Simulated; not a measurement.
**HfGe: course of a relaxation**

All numbers below come from an electronic-structure code, DFT PBE, scalar-relativistic, plane waves, PAW. Settings: 420 eV cutoff, 15×15×10 k-mesh, Gaussian smearing of 0.10 eV, no spin polarisation.

What was changed in HfZr: Zr → Ge on all its sites, cell and atoms relaxed.

Spin–orbit coupling is left out, which can shift energies with elements as heavy as these.

Input:

```yaml
crystal:
  lattice:
    - [3.1332245757, 0.0, 0.0]
    - [-1.5666122879, 2.7134520783, 0.0]
    - [0.0, 0.0, 4.5056647011]
  atoms:
    - { symbol: Ge, position: [0.0, 0.0, 0.0] }
    - { symbol: Hf, position: [0.3333333333, 0.6666666667, 0.5] }
basis:
  ecutwfc: 420
kpoints:
  mp_grid: { grid: [15, 15, 10] }
hamiltonian:
  xc: pbe
scf:
  occupations: { method: gaussian, width: 0.1 }
output:
  forces: true
  stress: true
  eigenvalues: true
relax:
  adjacent_minimum: "off"
  f_tol: 0.01
  max_steps: 60
  cell: { stress_tol: 0.1 }
```

F is the free energy. Steps run on the plane waves of an earlier cell, but the last one, and at times one on the way, on a freshly chosen basis, so a repeated geometry can differ a little in energy.

At step 3 the energy rises: a step can overshoot before the optimiser corrects it.

Steps:

| step | F − F(1) (eV) | largest force component (eV/Å) | V (Å³/atom) | P (GPa) |
| --- | --- | --- | --- | --- |
| 1 | 0.0000 | 0.000 | 19.153 | 0.24 |
| 2 | -0.0025 | 0.000 | 19.325 | -0.56 |
| 3 | 0.0089 | 0.000 | 18.975 | 2.47 |
| 4 | -0.0036 | 0.000 | 19.262 | -0.05 |
| 5 | -0.0037 | 0.000 | 19.277 | -0.05 |
| 6 | -0.0038 | 0.000 | 19.277 | -0.05 |

Relaxed structure:

```
CELL_PARAMETERS angstrom
3.17409 0.00000 0.00000
-1.58705 2.74885 0.00000
0.00000 0.00000 4.41874
ATOMIC_POSITIONS crystal
Ge 0.00000 0.00000 0.00000
Hf 0.33333 0.66667 0.50000
```

The structure is hexagonal, space group P-6m2 (No. 187). Conventional cell: a = 3.174 Å, b = 3.174 Å, c = 4.419 Å, α = 90.00°, β = 90.00°, γ = 120.00°. Ge (site symmetry -6m2) has 6 Hf at 2.87 Å and 6 Ge at 3.17 Å as nearest neighbours. Hf (site symmetry -6m2) has 6 Ge at 2.87 Å and 6 Hf at 3.17 Å as nearest neighbours.

The run converged. The run took of the order of 100 core-seconds.